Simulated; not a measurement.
# Equation of state of NbAu₂

```cif
data_structure
_symmetry_space_group_name_H-M 'P6/mmm'
_symmetry_Int_Tables_number 191
_cell_length_a 4.6300
_cell_length_b 4.6300
_cell_length_c 2.7300
_cell_angle_alpha 90.000
_cell_angle_beta 90.000
_cell_angle_gamma 120.000
_cell_volume 50.68
loop_
_atom_site_label
_atom_site_type_symbol
_atom_site_symmetry_multiplicity
_atom_site_Wyckoff_symbol
_atom_site_fract_x
_atom_site_fract_y
_atom_site_fract_z
_atom_site_occupancy
Nb1 Nb 1 a 0.00000 0.00000 0.00000 1
Au1 Au 2 d 0.33333 0.66667 0.50000 1
```

The runs use the primitive cell with vectors (4.630, 0.000, 0.000), (-2.315, 4.010, 0.000), (0.000, 0.000, 2.730) Å, to which the k mesh refers.

The cell is COD entry 1510445, as deposited and not checked against the literature; nothing was relaxed.

Spin polarisation is left out, and whether a magnetic state lies lower isn't shown here.

Spin–orbit coupling is left out, though it moves levels of the heavy atoms by tenths of an eV or more.

Levels of theory: DFT, PBEsol, all-electron LAPW, scalar-relativistic; DFT, PBEsol, PAW with the program's default frozen-core files, scalar-relativistic.

For LAPW: a Γ-centred 8×8×12 k mesh, Fermi–Dirac smearing of 0.03 eV, basis error target 0.5 meV/atom, no spin polarisation. PAW takes a cutoff of 420 eV at this cell (files made with PBE, cores remade for this functional). The runs share mesh, smearing and spin set-up. Plane-wave (PAW) pressures include the program's estimate of the Pulay term.

The cell above is scaled evenly, with fractional coordinates and shape held.

Q: Estimate the equilibrium volume and bulk modulus that full-potential LAPW gives for this fixed shape.

A: V0 = 16.82 Å³/atom, B0 = 207 GPa, B0′ = 5.1, from a third-order Birch–Murnaghan fit to these pressures:
```
V/V(cell)  V (Å³/atom)  P, LAPW (GPa)  P, PAW (GPa)
   0.9400       15.880          13.77         13.80
   0.9600       16.218           8.28          8.31
   0.9800       16.556           3.42          3.45
   0.9900       16.725           1.21          1.23
   1.0000       16.894          -0.88         -0.85
   1.0100       17.063          -2.84         -2.81
   1.0200       17.232          -4.68         -4.65
   1.0400       17.570          -8.05         -8.02
   1.0600       17.908         -11.02        -10.99
```

PAW's V0 lies 0.01 % from the all-electron value and its B0 -0.1 %. With shape and internal coordinates held, B0 is an upper bound to the relaxed modulus.

Cost: 18 timed runs behind this (inputs of 3 atoms) needed 3.9 s to 2 min of wall time each (median 32 s), on one thread of Arm Neoverse V2 or Intel Xeon 6975P-C (Granite Rapids). Launch command: `dft run input.yaml --threads 1 --pin off --max-ram 4096MiB --backend cpu --events-out ev --progress --plain --runs-dir out`. The hosts were shared, and the program was a development build.
